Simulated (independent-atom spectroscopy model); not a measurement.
Simulated ion backscattering from a thin film (Rutherford cross sections with L'Ecuyer screening, mean atomic weights, no energy loss or resonances); ideal resolution, and atoms about as light as the ion give no peak. Conditions: 3 MeV ⁷Li ions, scattering angle 170°.

Q: Which composition gives this spectrum?

| energy (keV) | relative intensity |
| --- | --- |
| 1043 | 25.9 |
| 1817 | 57.4 |
| 2540 | 100.0 |

In this model the signal per atom, relative to the largest, is 0.0323 for the peak at 1043, 0.144 for the peak at 1817, 1.00 for the peak at 2540.

A. ErAl₈Fe₄
B. Er₂AlFe₃
C. Er₃Al₄Fe₂
D. ErAl₄Fe₈

A: A. Assignments: 1043 Al, 1817 Fe, 2540 Er. Intensity over signal per atom gives Al 25.9/0.0323 ≈ 800, Fe 57.4/0.144 ≈ 400, Er 100.0/1.00 ≈ 100, in the ratio 8 : 4 : 1.
